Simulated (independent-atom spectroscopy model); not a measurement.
Simulated: angle-resolved photoelectron peak ratio of a uniform film on a substrate, with effective attenuation lengths from TPP-2M inelastic mean free paths (nominal band gaps) corrected for elastic scattering by the single-scattering albedo, Dirac-Hartree-Slater cross sections, magic-angle geometry in the dipole approximation. Angles are from the surface normal. Film WO₃ (6.37 g/cm³) on Al₂O₃ (3.95 g/cm³), photon energy 1486.7 eV, peaks W 4d5/2 (film) and Al 2s (substrate).

Attenuation lengths: 1.86 nm for the film peak in the film, 2.02 nm for the substrate peak in the film and 2.81 nm in the substrate.

Problem. The model is R = R∞·[1 − exp(−d/(L_f cos θ))]/exp(−d/(L_s cos θ)), with L_f and L_s the lengths of the film and substrate peaks in the film, and R∞ = 3.002 the ratio of the two bulk signals. How thick is the film?

```tsv
emission angle (°)	film/substrate ratio
0	1.13
10	1.15
20	1.22
30	1.34
40	1.55
45	1.71
50	1.92
55	2.21
```

Solution. d = 0.61 nm. At normal emission 1 − exp(−d/L_f) = 0.279 and exp(−d/L_s) = 0.739, which gives R ≈ 1.13.
